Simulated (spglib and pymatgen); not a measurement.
An unreduced description of a crystal follows.

```xyz
6
Lattice="3.5475 7.0950 3.5475 3.5475 3.5475 0.0000 -7.0950 -7.0950 -7.0950" Properties=species:S:1:pos:R:3 pbc="T T T"
Fe    -1.3987     1.1417    -2.8239
Fe     2.1488     2.9154    -1.0502
Fe     3.9225     6.4629     0.7236
Fe     0.3750     1.1417    -1.0502
Zr    -4.0593    -3.2927    -5.4846
Zr    -2.2856    -1.5189    -3.7108
```

Task: Find the space group, the conventional cell and the occupied Wyckoff positions.

Result: Cubic, point group m-3m, Pearson symbol cF24, cubic Laves (MgCu2 type) structure; the primitive cell holds 6 atoms. Sites, in one of the equivalent choices of origin:

Space group Fd-3m, origin choice 1 (No. 227); a = b = c = 7.095 Å, α = β = γ = 90.00°

```
atom  site  symmetry       x       y       z
----  ----  --------  ------  ------  ------
Zr      8b      -43m  0.5000  0.5000  0.5000
Fe     16c      .-3m  0.1250  0.1250  0.1250
```

The structure is the DFT-relaxed one (GGA, GGA+U or r2SCAN) of Materials Project entry mp-1718. (spglib and pymatgen; tolerance 0.01 Å.)
